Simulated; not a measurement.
TeW:
```
CELL_PARAMETERS angstrom
      3.30054     0.00000     0.00000
      0.00000     3.30054     0.00000
      0.00000     0.00000     3.30054
ATOMIC_POSITIONS crystal
  W  0.00000 0.00000 0.00000
  Te 0.50000 0.50000 0.50000
```

Relaxed with PBEsol. Special points in fractions of this cell's reciprocal vectors: Γ (0.000, 0.000, 0.000); X (0.000, 0.500, 0.000); M (0.500, 0.500, 0.000); R (0.500, 0.500, 0.500).

Task: List the band energies nearest the Fermi level at these points for PBEsol with spin–orbit coupling (plane waves, PAW).

Result: In eV from the Fermi level; about four levels below and three above (degenerate sets whole), none deeper than 8.9 eV; points with the same levels are listed once.

```csv
k,below,above
Γ,-0.87 -0.87 -0.87 -0.87,0.52 0.52 0.52 0.52
X,-3.23 -3.23 -2.76 -2.76,0.84 0.84 2.12 2.12
M,-1.10 -1.10 -0.88 -0.88,0.97 0.97 1.25 1.25
R,-7.23 -7.23 -7.23 -7.23,0.52 0.52 1.92 1.92 1.92 1.92
```

Space group Pm-3m (CsCl type). A made-up cell: these elements were put on the sites of a structure type; neither database checked (COD, Materials Project) lists it. Whether it is the stable phase at ambient conditions was not checked. Symmetry was held in the PBEsol relaxation; whether a distortion lowers the energy is not shown. No spin polarisation was allowed.

Potentials: the earlier of the program's two PAW sets. The files were generated under PBE; for other functionals the program regenerates the frozen cores, and for LDA and PBEsol the local potential too.
